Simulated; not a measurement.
A generator proposed this cell of BSN₃.

```cif
data_structure
_symmetry_space_group_name_H-M 'P 1'
_symmetry_Int_Tables_number 1
_cell_length_a 4.2239
_cell_length_b 4.2239
_cell_length_c 4.2239
_cell_angle_alpha 78.093
_cell_angle_beta 78.093
_cell_angle_gamma 78.093
_cell_volume 71.09
loop_
_atom_site_label
_atom_site_type_symbol
_atom_site_fract_x
_atom_site_fract_y
_atom_site_fract_z
_atom_site_occupancy
B1 B 0.00000 0.00000 0.00000 1
S1 S 0.42690 0.42690 0.42690 1
N1 N 0.55730 0.15710 0.55730 1
N2 N 0.55730 0.55730 0.15710 1
N3 N 0.15710 0.55730 0.55730 1
```

Level of theory: DFT PBE, scalar-relativistic, plane waves, PAW. Cutoff 420 eV; k points 6×6×6 on the computed 5-atom cell (Γ-centred); Gaussian smearing, width 0.10 eV; no spin polarisation.

Energies over the elements count from the elements' standard structures at the same level (N₂ as a molecule), with no fitted energy shifts.

Problem. Estimate its pressure, forces and energy as it stands.

Solution. The pressure is 93.7 GPa (the mean over three directions, positive in compression), the largest force is 34.19 eV/Å, and the energy is +4.54 eV/atom against the elements. The shortest distance is 1.23 Å, so close that the PAW spheres overlap strongly and these values are rough.

Problem. How much does it gain on relaxing, and where does it end?

Solution. Relaxing gains about 4.0 eV/atom (the start's value is from the coarse mesh, so the gain is rough) in 44 ionic steps and ends at +0.52 eV/atom on the finer mesh. The symmetry stays R3m (No. 160). The volume per atom grows by 18.2 %, from 14.2 to 16.8 Å³. The shortest distance goes from 1.23 Å (S–N) to 1.43 Å (B–N). The ratio c/a of the conventional cell changes by a factor of 1.40. Conventional cell: a = 5.036 Å, c = 11.481 Å. B has 3 N at 1.43 Å; S has 3 N at 1.48 Å; N has 1 B at 1.43 Å and 1 S at 1.48 Å.

The last run used a 12×12×12 mesh for its 5-atom cell and Gaussian smearing of 0.10 eV. No dispersion correction is applied, so the spacing and binding between layers, chains or molecules are poorly described. The reference form of S is held partly by dispersion forces, which this level lacks. The relaxation can't lower the symmetry of the start. A structure relaxed within its symmetry needn't be a true minimum.

Wall time of the runs with 5 atoms in the input, where recorded: PBE single point (2 runs), 3.6 to 32 s each; PBE cell relaxation (3 runs), 55 s to 8.7 min each. They ran on one thread of Intel Xeon at 2.7 GHz. Launch command: `dft run input.yaml --threads 1 --pin off --max-ram 2560MiB --backend cpu --events-out ev --progress --plain --runs-dir out`. Each time covers all that its run computed. The hosts were shared with other jobs. The program was a development build.
